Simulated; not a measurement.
ZnIn₂O₄:
```xyz
7
Lattice="-2.3482 2.3482 5.0134 2.3482 -2.3482 5.0134 2.3482 2.3482 -5.0134" Properties=species:S:1:pos:R:3 pbc="T T T"
In     0.0000     0.0000     5.0134
In     2.3482     0.0000     2.5067
Zn     0.0000     0.0000     0.0000
O      3.4766     1.0427     1.1332
O     -1.1283     1.3055     6.1466
O      1.0427     1.2199    -1.1332
O      1.3055     1.1283     3.8802
```

Relaxed with PBEsol. Special points in fractions of this cell's reciprocal vectors: Γ (0.000, 0.000, 0.000); X (0.000, 0.000, 0.500); P (0.250, 0.250, 0.250); N (0.000, 0.500, 0.000); M (0.500, 0.500, -0.500); S (0.305, 0.695, -0.305); S0 (-0.305, 0.305, 0.305); R (-0.110, 0.110, 0.500); G (0.500, 0.500, -0.110).

Problem. List the band energies nearest the valence-band maximum at these points for DFT-PBEsol with PAW potentials.

Solution. In eV from the valence-band maximum; about four levels below and three above (degenerate sets whole), none deeper than 8.9 eV; points with the same levels are listed once.

```csv
k,below,above
Γ,-1.39 -1.39 -0.20 0.00 0.00,0.83 5.45 7.11 7.11
X,-0.81 -0.65 -0.30 -0.20,4.31 4.54 5.71
P,-0.81 -0.72 -0.30 -0.21,4.37 4.54 5.67
N,-0.93 -0.62 -0.57 -0.36,3.55 4.59 6.66
M,-1.29 -1.29 -1.01 -0.34 -0.34,3.24 3.67 5.49 5.49
S,-1.10 -0.62 -0.57 -0.34,3.84 4.53 5.35
R,-0.88 -0.67 -0.33 -0.22,4.27 4.50 5.77
```

Space group I-4. A made-up cell: these elements were put on the sites of a structure type; neither database checked (COD, Materials Project) lists it. Its standing as an ambient phase is unchecked. Symmetry was held in the PBEsol relaxation; of distortions, only those at the zone centre were tested. Scalar-relativistic: spin–orbit coupling is off unless named, which matters more the heavier the elements.

Potentials: the earlier of the program's two PAW sets. The files were generated under PBE; for other functionals the program regenerates the frozen cores, and for LDA and PBEsol the local potential too.
